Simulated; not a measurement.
Input:

MnCd$_{4}$Te$_{5}$:
```
CELL_PARAMETERS angstrom
     -5.14638     5.14638     3.25535
      5.14638    -5.14638     3.25535
      5.14638     5.14638    -3.25535
ATOMIC_POSITIONS crystal
  Mn 0.25000 0.75000 0.50000
  Cd 0.04764 0.14895 0.69783
  Cd 0.65019 0.95236 0.10131
  Cd 0.45112 0.34981 0.30217
  Cd 0.85105 0.54888 0.89869
  Te 0.10489 0.31304 0.40194
  Te 0.29705 0.89511 0.20814
  Te 0.91109 0.70295 0.59806
  Te 0.68696 0.08891 0.79186
  Te 0.50000 0.50000 0.00000
```
The run started spin-polarised and ended ferromagnetic, with 5.0 μB per cell.

This is the r²SCAN-relaxed structure. Three spin-up bands lie within 0.4 meV at the valence edge; they are numbered from the top, and their masses are taken over a step of 0.01 Å⁻¹ from the edge. Tensor components refer to the Cartesian frame of this cell.

Task: All from DFT-r²SCAN with PAW potentials, unless another level is named. Predict the hole effective mass, band 3 of 3 at the edge.

Result: 0.092 along x, 0.096 along z (mₑ).

Task: Predict the hole effective mass, band 2 of 3 at the edge.

Result: 0.53 along z (mₑ).

Task: Give the valence-band maximum.

Result: at Γ.

Space group I-4. The first step of the workflow began from a Materials Project structure, measured or hypothetical; the Crystallography Open Database copy checked does not list it. Its standing as an ambient phase is unchecked. Symmetry was held in the r²SCAN relaxation; its stability against distortions is not shown here. Magnetic state: ferromagnetic, the only order run, not a proven ground state. The cell computed holds one magnetic atom, so no antiferromagnetic order was within reach. Other orbital occupations within this spin state were not tried. No Hubbard U is applied. Scalar-relativistic: spin–orbit coupling is off unless named, which matters more the heavier the elements.

Potentials: the later of the program's two PAW sets.

Edges and masses are those of Kohn–Sham bands, whose gap is no quasiparticle gap.
